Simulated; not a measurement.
## SiC with yttrium replacing C: gradients before and after relaxing the atoms

Start: a supercell of SiC (zinc blende type, F-43m) built from a COD entry, with all atoms left at the host's positions.

```cif
data_YSi27C26
_symmetry_space_group_name_H-M 'F-43m'
_symmetry_Int_Tables_number 216
_cell_length_a 13.0740
_cell_length_b 13.0740
_cell_length_c 13.0740
_cell_angle_alpha 90.000
_cell_angle_beta 90.000
_cell_angle_gamma 90.000
loop_
_atom_site_label
_atom_site_type_symbol
_atom_site_symmetry_multiplicity
_atom_site_Wyckoff_symbol
_atom_site_fract_x
_atom_site_fract_y
_atom_site_fract_z
Si1 Si 16 e 0.4167 0.0833 0.4167
Si3 Si 24 g 0.7500 0.0833 0.7500
Si5 Si 48 h 0.7500 0.9167 0.5833
Si14 Si 4 d 0.7500 0.7500 0.7500
Si18 Si 16 e 0.0833 0.5833 0.9167
Y Y 4 a 0.5000 0.0000 0.5000
C29 C 48 h 0.6667 0.0000 0.6667
C32 C 16 e 0.8333 0.8333 0.6667
C36 C 16 e 0.1667 0.6667 0.8333
C42 C 24 f 0.0000 0.6667 0.0000
```

One atom of each set is listed; the run and its k-mesh use a cell of 54 atoms with edges of 9.24, 9.24, 9.24 Å.

Level of theory: DFT, PBE, plane waves and PAW, scalar-relativistic, 420 eV cutoff, Γ-centred 3×3×3 k-points, Fermi–Dirac smearing 0.01 eV, cell charge -1.

The largest force at the start is 14 eV/Å. Relaxing the ions at fixed cell moves them by 0.759 Å at most (atom 2, Si) and 0.209 Å rms.

```json
{"site": "Si1", "moved (Å)": "0.759", "first shell before": "1 Y at 1.89 Å, 3 C at 1.89 Å", "first shell after": "3 C at 1.84 Å, 3 Si at 2.49 Å; also 1 Y at 2.65 Å, 3 C at 2.99 Å", "V_zz before (10²¹ V/m²)": "4.15", "η before": "0.00"}
{"site": "Si3", "moved (Å)": "0.038", "first shell before": "4 C at 1.89 Å", "first shell after": "4 C at 1.88–1.92 Å, 2 Si at 2.49 Å", "V_zz before (10²¹ V/m²)": "0.87", "η before": "0.66"}
{"site": "Si5", "moved (Å)": "0.012", "first shell before": "4 C at 1.89 Å", "first shell after": "4 C at 1.86–1.88 Å", "V_zz before (10²¹ V/m²)": "0.21", "η before": "0.52"}
{"site": "Si18", "moved (Å)": "0.006", "first shell before": "4 C at 1.89 Å", "first shell after": "4 C at 1.84–1.88 Å", "V_zz before (10²¹ V/m²)": "-0.062", "η before": "0.00"}
{"site": "Y", "moved (Å)": "0.000", "first shell before": "4 Si at 1.89 Å", "first shell after": "4 Si at 2.65 Å, 12 C at 3.11 Å", "V_zz before (10²¹ V/m²)": "0.00", "η before": "–"}
{"site": "C29", "moved (Å)": "0.060", "first shell before": "4 Si at 1.89 Å", "first shell after": "4 Si at 1.84–1.92 Å", "V_zz before (10²¹ V/m²)": "0.82", "η before": "0.10"}
{"site": "C32", "moved (Å)": "0.000", "first shell before": "4 Si at 1.89 Å", "first shell after": "4 Si at 1.88–1.89 Å", "V_zz before (10²¹ V/m²)": "0.034", "η before": "0.00"}
{"site": "C36", "moved (Å)": "0.049", "first shell before": "4 Si at 1.89 Å", "first shell after": "4 Si at 1.84–1.88 Å", "V_zz before (10²¹ V/m²)": "0.012", "η before": "0.00"}
{"site": "C42", "moved (Å)": "0.002", "first shell before": "4 Si at 1.89 Å", "first shell after": "4 Si at 1.88 Å", "V_zz before (10²¹ V/m²)": "-0.007", "η before": "0.85"}
```

Task: What are V_zz and η after the relaxation?

Result: 

| site | V_zz after | η after | change of V_zz |
| --- | --- | --- | --- |
| Si1 | -5.41 | 0.00 | -9.56 |
| Si3 | 2.02 | 0.43 | +1.15 |
| Si5 | -0.41 | 0.58 | – |
| Si18 | -0.66 | 0.00 | -0.60 |
| Y | 0.00 | – | 0.00 |
| C29 | 0.82 | 0.57 | – |
| C32 | 0.077 | 0.00 | +0.04 |
| C36 | -0.41 | 0.00 | -0.42 |
| C42 | -0.20 | 0.04 | – |

The largest change of V_zz along a kept axis is on Si1, from 4.15 to -5.41. On Si3 V_xx and V_yy change places (or their axes turn by over 50°), so the two values of η hide a larger change. V_zz changes sign on Si1 (same axis). On C29, Si5, C42 the largest principal value lies along another axis in the second run, so the two V_zz can't be compared directly. Other sites without a gradient aren't listed. The electronic state changes along with the positions (a gap opens), so the changes aren't those of geometry alone.

The defect repeats with the cell of 54 atoms, so it feels its images: sites between two images don't show the values beside a lone defect, and zeros or small values of η there can come from the images' arrangement. A uniform background compensates the cell's charge.
Before: The run isn't spin-polarised, and a state with spin may lie lower. The defect cell has no gap above 0.1 eV on its mesh, so the values can hang on the smearing and the k-mesh. Without spin–orbit coupling (the program notes it for Y) the gradients can shift by some per cent, and by up to a factor of two, as the program warns. The cell keeps the host's lattice, where the PBE pressure is 13 GPa (in a charged cell this depends on the convention for the mean potential). The neighbours have not yet relaxed around the defect (largest force 14 eV/Å), so the values at and beside it are those of a strained start, not of the defect in a real crystal.
After: The relaxation keeps the site symmetry -43m of the start, so the impurity can't leave its site; a start off the site could end lower. With a gap of 0.5 eV on this mesh, small gradients can still move by 0.1 × 10²¹ V/m² or more as the k-mesh gets denser. The cell keeps the host's lattice, where the PBE pressure is 9 GPa (in a charged cell this depends on the convention for the mean potential).

Of two timed runs behind this (inputs of 54 atoms), the shorter took 38 s of wall time and the longer 2.8 min, on one thread of Intel Xeon 6975P-C (Granite Rapids). Launch command: `dft run input.yaml --threads 1 --pin off --max-ram 3072MiB --backend cpu --events-out ev --progress --plain --runs-dir out`. The machines were shared with other jobs. The program was a development build.
